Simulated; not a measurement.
# Li: stiffness from a series of strains

```
CELL_PARAMETERS angstrom
-1.75000 1.75000 1.75000
1.75000 -1.75000 1.75000
1.75000 1.75000 -1.75000
ATOMIC_POSITIONS crystal
Li 0.00000 0.00000 0.00000
```

Conventional cell: a = 3.500 Å, b = 3.500 Å, c = 3.500 Å, α = 90.00°, β = 90.00°, γ = 90.00°. Around Li (atom 1) lie 8 Li at 3.03 Å.

The structure is an experimental refinement, used without relaxation.

All numbers below come from an electronic-structure code, DFT, PBEsol, all-electron LAPW, scalar-relativistic.

Sampling and basis: a Γ-centred 15×15×15 k mesh, Fermi–Dirac smearing of 0.08 eV, basis error target 0.25 meV/atom, no spin polarisation.

The strain is applied along the Cartesian axes of the cell as listed (the other components stay zero). Fractional coordinates are held (clamped ions).

σ is the change of stress from the unstrained cell, whose pressure is -0.71 GPa (positive in compression); in σ tension is positive, so slopes are stress–strain coefficients at that pressure. In a metal the k mesh adds noise.

Only quantities that a quadratic follows smoothly over the whole series are listed; rougher ones are left out.

| εxx = εyy | σzz (GPa) | σxx (GPa) |
| --- | --- | --- |
| -0.0300 | -0.81 | -0.73 |
| -0.0100 | -0.25 | -0.23 |
| 0.0000 | 0.00 | 0.00 |
| 0.0100 | 0.23 | 0.21 |
| 0.0200 | 0.43 | 0.41 |
| 0.0300 | 0.61 | 0.60 |

(1) Fit the series and read off the stiffness at zero strain.

(2) One run, at εxx = εyy = -0.0200, is withheld. Predict its row.

Answers

(1) Least-squares fits y = p0 + p1 x + p2 x² to the rows give σzz (GPa): p1 = 23.7, p2 = -110; σxx (GPa): p1 = 22.1, p2 = -70. So 2 C12 = 24 GPa and C11 + C12 = 22 GPa.

(2) The fits give -0.52, -0.47; the run gave -0.52, -0.47.

Run times: 7 timed runs behind this needed 2.3 to 4.7 s of wall time each (median 3.6 s), on one thread of Arm Neoverse V1 or Arm Neoverse V2. Launch command: `dft run input.yaml --threads 1 --pin off --max-ram 3072MiB --backend cpu --events-out ev --progress --plain --runs-dir out`. The hosts were shared with other jobs. The program was a development build.
